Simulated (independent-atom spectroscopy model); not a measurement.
## MnCrB₂: electron backscattering and penetration

Material: MnCrB₂, density 6.333 g/cm³ (from a DFT-relaxed cell). Monte Carlo simulation with 6000 electron tracks, free-atom Dirac elastic cross sections and the Joy-Luo stopping power; no straggling, secondaries or channelling.

Beam tilt 0° from the normal.

```
beam (keV)  backscatter coefficient  mean exit energy / beam energy  depth holding 99 % of tracks (nm)  median deposition depth (nm)  radius holding 90 % of exits (nm)
         2                     0.23                            0.65                                 35                            11                                 18
         5                     0.24                            0.66                                140                            48                                 79
        10                     0.22                            0.66                                440                           150                                250
```

Run: 0.49 s of CPU time on 1 thread of Intel(R) Xeon(R) Processor @ 2.60GHz (shared host), peak memory 0.87 GiB.
